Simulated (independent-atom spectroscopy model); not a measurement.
## Electron backscattering and penetration of CdWO₄

Material: CdWO₄, density 7.998 g/cm³ (from a cell in the Crystallography Open Database). Simulated by single-scattering Monte Carlo in a thick homogeneous target (6000 tracks per energy, so values carry statistical noise): Dirac partial-wave elastic cross sections of free atoms and continuous slowing down by the Joy-Luo formula, without straggling or secondary electrons. Tracks are followed down to 3 % of the beam energy or 100 eV, whichever is larger.

Beam tilt 45° from the normal.

```
beam (keV)  backscatter coefficient  mean exit energy / beam energy  depth holding 99 % of tracks (nm)  median deposition depth (nm)  radius holding 90 % of exits (nm)
         3                     0.43                            0.72                                 62                            16                                 34
        10                     0.46                            0.75                                370                           100                                210
        20                     0.49                            0.77                               1100                           310                                640
```

Run: 0.85 s of CPU time on 1 thread of Intel(R) Xeon(R) Processor @ 2.60GHz (shared host), peak memory 0.87 GiB.
